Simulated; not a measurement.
GaN:
```
GaN
1.0
    0.00000     2.13404     2.13404
    2.13404     0.00000     2.13404
    2.13404     2.13404     0.00000
N Ga
1 1
Direct
  0.00000   0.00000   0.00000
  0.50000   0.50000   0.50000
```

Relaxed with plane-wave PAW PBE. Indices refer to the conventional cell of Fm-3m, a = b = c = 4.2681 Å, α = β = γ = 90.00°.

Question: Simulate the powder diffraction pattern (Fe Kα, λ = 1.93735 Å; lines above 1 %) up to 2θ = 90°.

Answer: Simulated powder pattern, Fe Kα, λ = 1.93735 Å (kinematic, ideal powder, no thermal factors, no anomalous dispersion; the 30 strongest lines at most, above 1 %, up to 2θ = 90°):

| 2θ (°) | d (Å) | I/Imax (%) | hkl |
|---|---|---|---|
| 46.30 | 2.464 | 100 | (111) |
| 53.99 | 2.134 | 99 | (200) |
| 79.87 | 1.509 | 62 | (220) |

This is a known high-pressure phase of the composition, computed here at zero pressure and temperature. The cell was relaxed with PBE under the symmetry of its start; its stability against distortions is not shown here.

Potentials: the later of the program's two PAW sets.
